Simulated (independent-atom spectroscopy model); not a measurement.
Simulated: angle-resolved photoelectron peak ratio of a uniform film on a substrate, with effective attenuation lengths from TPP-2M inelastic mean free paths (nominal band gaps) corrected for elastic scattering by the single-scattering albedo, Dirac-Hartree-Slater cross sections, magic-angle geometry in the dipole approximation. Angles are from the surface normal. Film VO₂ (4.36 g/cm³) on Si (2.33 g/cm³), photon energy 1486.7 eV, peaks V 2p3/2 (film) and Si 2s (substrate).

Attenuation lengths: 1.73 nm for the film peak in the film, 2.28 nm for the substrate peak in the film and 2.75 nm in the substrate.

Task: The model is R = R∞·[1 − exp(−d/(L_f cos θ))]/exp(−d/(L_s cos θ)), with L_f and L_s the lengths of the film and substrate peaks in the film, and R∞ = 2.593 the ratio of the two bulk signals. How thick is the film?

```csv
emission angle (°),film/substrate ratio
0,69.1
10,72.8
20,85.7
30,116
40,191
45,274
```

Result: d = 7.5 nm. At normal emission 1 − exp(−d/L_f) = 0.987 and exp(−d/L_s) = 0.0370, which gives R ≈ 69.1.
